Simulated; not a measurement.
AlN:
```
CELL_PARAMETERS angstrom
      2.59339     0.00000     0.00000
      0.00000     2.59339     0.00000
      0.00000     0.00000     2.59339
ATOMIC_POSITIONS crystal
  Al 0.00000 0.00000 0.00000
  N  0.50000 0.50000 0.50000
```

Relaxed with PBEsol. Special points in fractions of this cell's reciprocal vectors: Γ (0.000, 0.000, 0.000); X (0.000, 0.500, 0.000); M (0.500, 0.500, 0.000); R (0.500, 0.500, 0.500).

Task: List the band energies nearest the Fermi level at these points for PBEsol (plane waves, PAW).

Result: In eV from the Fermi level; about four levels below and three above (degenerate sets whole), none deeper than 8.9 eV; … stands for higher levels left out; points with the same levels are listed once.

```json
[
 {"k": "Γ", "below": "-1.55 -1.55 -1.55", "above": "1.06 …"},
 {"k": "X", "below": "-0.50 -0.50", "above": "4.75 7.57 …"},
 {"k": "M", "below": "-7.37 -7.37 -1.49", "above": "0.56 …"},
 {"k": "R", "below": "-5.03 -5.03 -5.03", "above": "…"}
]
```

Space group Pm-3m (CsCl type). The cell is a constructed one: a structure type filled with these elements; neither database checked (COD, Materials Project) lists it. It is not the phase usual at ambient conditions (space group No. 186, 216). The PBEsol relaxation kept the symmetry of its start. At this level the phase is dynamically unstable (imaginary phonons).

Potentials: the earlier of the program's two PAW sets. The files were generated under PBE; for other functionals the program regenerates the frozen cores, and for LDA and PBEsol the local potential too.
